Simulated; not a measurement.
MoN4Si2:
```
CELL_PARAMETERS angstrom
      2.90947     0.00000     0.00000
     -1.45473     2.51967     0.00000
      0.00000     0.00000    40.00000
ATOMIC_POSITIONS crystal
  N  0.33333 0.66667 0.41245
  Si 0.66667 0.33333 0.42515
  N  0.66667 0.33333 0.46885
  Mo 0.00000 0.00000 0.50000
  N  0.66667 0.33333 0.53115
  Si 0.66667 0.33333 0.57485
  N  0.33333 0.66667 0.58755
```
Free-standing layer in the xy plane with vacuum along z and no interaction between images.

Relaxed with PBE. Special points in fractions of this cell's reciprocal vectors: Γ (0.000, 0.000, 0.000); M (0.500, 0.000, 0.000); K (0.333, 0.333, 0.000).

**Question.** List the band energies nearest the valence-band maximum at these points for PBE with spin–orbit coupling in a plane-wave PAW code.

**Answer.** In eV from the valence-band maximum; about four levels below and three above (degenerate sets whole), none deeper than 8.9 eV; points with the same levels are listed once.

```
k                    below                above
-  -----------------------  -------------------
Γ    -2.31 -2.31 0.00 0.00  2.73 2.73 2.82 2.82
M  -1.90 -1.90 -1.01 -1.01  2.40 2.40 2.85 2.85
K  -2.22 -2.19 -0.38 -0.25       1.73 1.73 3.91
```

Space group P-6m2 (MA2Z4 (prismatic core, outer Z over the empty site)-type). The layer was typed in or built on a layer type; whether it exists free-standing was not checked. The PBE relaxation kept the symmetry of its start; whether a distortion lowers the energy is not shown. The run is not spin-polarised.

Potentials: the earlier of the program's two PAW sets.
